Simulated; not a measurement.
A starting guess for TiTe2:

```
CELL_PARAMETERS angstrom
      1.73233     1.00016     6.70734
     -1.73233     1.00016     6.70734
      0.00000    -2.00033     6.70734
ATOMIC_POSITIONS crystal
  Ti 0.00000 0.00000 0.00000
  Te 0.75230 0.75230 0.75230
  Te 0.58100 0.58100 0.58100
```

### Question
What pressure and largest force component does LDA (plane waves, PAW) find here?

### Answer
9.5 GPa and 1.29 eV/Å.

### Question
Cell and atoms are relaxed under the start's symmetry. What changes?

### Answer
The volume grows by 8.2 % and the energy changes by -90 meV/atom; space group R3m. Structure at the end of this first relaxation, on a coarse k-mesh:
```
CELL_PARAMETERS angstrom
      1.83466     1.05924     6.46830
     -1.83466     1.05924     6.46830
      0.00000    -2.11848     6.46830
ATOMIC_POSITIONS crystal
  Ti 0.00040 0.00040 0.00040
  Te 0.75588 0.75588 0.75588
  Te 0.57702 0.57702 0.57702
```

The cell is a constructed one: a structure type filled with these elements; neither database checked (COD, Materials Project) lists it. COD files the formula under space group No. 164, so this cell is another polymorph or a model. Whether it is the stable phase at ambient conditions was not checked. Symmetry was held in the LDA relaxation; whether a distortion lowers the energy is not shown. No spin polarisation was allowed. A crystal of weakly bound layers computed without a dispersion correction: the cell and the soft elastic constants depend strongly on that. Scalar-relativistic: spin–orbit coupling is off unless named, which matters more the heavier the elements.

Potentials: the earlier of the program's two PAW sets. The files were generated under PBE; for other functionals the program regenerates the frozen cores, and for LDA and PBEsol the local potential too.
